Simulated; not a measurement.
## Li3Pd: what symmetry allows forces and stress to be

```
Li Pd
1.0
    -2.05320    2.05320    3.84584
     1.96857   -1.96857    3.75734
     1.97397    1.88934   -3.80159
Li Pd
3 1
Direct
  0.74737 0.24737 0.49475
  0.24994 0.74994 0.49987
  0.50856 0.50856 0.01712
  0.99413 0.99413 0.98825
```

Computed with DFT PBEsol, scalar-relativistic, plane waves, PAW.

Cutoff 420 eV; k points 14×14×14 on the computed 4-atom cell (Γ-centred); Gaussian smearing, width 0.10 eV; no spin polarisation.

This distorted cell has space group C2, with 2 operations.

Without a calculation: in which directions can each atom feel a force?

A force must be left unchanged by every operation that keeps its atom in place, so it lies in the space that those operations leave fixed. Atoms that the group maps onto each other feel forces of one size.
```
atom site symmetry operations at the site equivalent to atom allowed force (Cartesian)
 Li1              2                       2                   1   along (0.71, 0.71, 0.00)
 Li2              2                       2                   2   along (0.71, 0.71, 0.00)
 Li3              2                       2                   3   along (0.71, 0.71, 0.00)
 Pd4              2                       2                   4   along (0.71, 0.71, 0.00)
```

That leaves 4 independent force components of 12, tied by 1 condition that the forces sum to zero, so 3 remain. A relaxation in this cell that keeps the symmetry moves the atoms in these directions alone.

And the stress tensor?

It must be invariant under the point group, which leaves 4 independent components: xx = yy. Further linear relations between components hold in this frame.

Do the computed values obey this?

Yes. Forces (eV/Å):
```
Li1  0.051  0.051  0.000
Li2 -0.041 -0.041  0.000
Li3 -0.111 -0.111  0.000
Pd4  0.101  0.101  0.000
```

Stress (GPa, compression positive, xx yy zz yz xz xy): -0.98 -0.98 -1.79 -0.66 0.66 0.89. The program imposes the same operations on density, forces and stress, so this confirms the analysis and is no independent test of the calculation.

Run time: the PBEsol single point behind this (4 atoms in its input) took 32 s (wall time) on one thread (processor not recorded). The program was a development build.
